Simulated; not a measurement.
## Be3B2: balancing the decomposition

All numbers below come from DFT PBE, scalar-relativistic, plane waves, PAW. Settings: cutoff 420 eV, Γ-centred meshes spaced at most about 0.3 Å⁻¹, and about 0.25 Å⁻¹ or finer for metals (2π included), Gaussian smearing. No spin polarisation.

The zero of energy is the elements' standard structures at the same level; no fitted shifts are applied.

Temperature and zero-point effects are left out.

A trial sheet of Be3B2 (reached from: a relaxed cell, shaken at random and relaxed again; relaxed: layer group cm11 (No. 13), a = 11.285 Å, b = 3.294 Å, γ = 125.7°, thickness 0.70 Å between the outermost nuclei) has a formation energy of 0.370 eV/atom. It holds B–B pairs (shortest 1.68 Å). At its composition the lowest mixture among the elements and 2 reference phases computed alike (others may be missing) consists of these:

```tsv
phase	source	ΔE_f (eV/atom)
B (solid)	element	0.000
Be4B (P4/nmm)	Materials Project	-0.016
```

Q: Write the balanced decomposition and find its energy per atom, per formula unit and per mole of formula units.

A: Balancing Be and B gives 4 Be3B2 → 5 B + 3 Be4B. The left side holds 20 atoms, and the products take 5/20 (B) and 15/20 (Be4B) of them. The mixture therefore lies at 5/20 × (0.000) + 15/20 × (-0.016) = -0.012 eV/atom. The reaction energy is -0.012 − (0.370) = -0.382 eV/atom. Times 5 atoms that is -1.910 eV per Be3B2, and times 96.485 it is -184 kJ per mole of Be3B2. Decomposition is downhill, so the trial structure is unstable against this mixture. The rivals are bulk phases, so the margin includes the cost of making a free sheet.
